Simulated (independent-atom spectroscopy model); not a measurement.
X-ray reflectivity of CuO / WS₂ / Ta / Al / GaAs

Simulated: specular X-ray reflectivity by Parratt recursion with Névot-Croce roughness and Henke factors; no beam divergence or background; θ is the grazing angle of incidence, not 2θ. Photon energy 8047.8 eV; layers from the top.

| layer | density (g/cm³) | thickness (nm) | roughness of its top (nm) |
| --- | --- | --- | --- |
| CuO | 5.98 | 4.4 | 0.37 |
| WS₂ | 7.42 | 3.18 | 0.85 |
| Ta | 16.18 | 51.5 | 0.61 |
| Al | 2.49 | 27.9 | 0.7 |
| GaAs | 5.32 | substrate | 0.93 |

| θ (°) | log₁₀ R |
| --- | --- |
| 0.06 | 0.00 |
| 0.07 | 0.00 |
| 0.08 | -0.01 |
| 0.09 | -0.01 |
| 0.1 | -0.01 |
| 0.11 | -0.01 |
| 0.12 | -0.01 |
| 0.13 | -0.01 |
| 0.14 | -0.01 |
| 0.15 | -0.01 |
| 0.16 | -0.01 |
| 0.17 | -0.01 |
| 0.18 | -0.01 |
| 0.19 | -0.01 |
| 0.2 | -0.02 |
| 0.21 | -0.02 |
| 0.22 | -0.02 |
| 0.23 | -0.02 |
| 0.24 | -0.02 |
| 0.25 | -0.02 |
| 0.26 | -0.02 |
| 0.27 | -0.03 |
| 0.28 | -0.03 |
| 0.29 | -0.03 |
| 0.3 | -0.03 |
| 0.31 | -0.04 |
| 0.32 | -0.04 |
| 0.33 | -0.05 |
| 0.34 | -0.05 |
| 0.35 | -0.06 |
| 0.36 | -0.07 |
| 0.37 | -0.07 |
| 0.38 | -0.08 |
| 0.39 | -0.10 |
| 0.4 | -0.11 |
| 0.41 | -0.13 |
| 0.42 | -0.16 |
| 0.43 | -0.18 |
| 0.44 | -0.22 |
| 0.45 | -0.27 |
| 0.46 | -0.32 |
| 0.47 | -0.39 |
| 0.48 | -0.48 |
| 0.49 | -0.58 |
| 0.5 | -0.70 |
| 0.51 | -0.84 |
| 0.52 | -0.97 |
| 0.53 | -1.10 |
| 0.54 | -1.15 |
| 0.55 | -1.18 |

The reflectivity stays below one half from 0.46° on. Away from its ends the grid shows no minima deeper than 0.02 in log₁₀ R, and log₁₀ R is -1.2 at 0.55°.
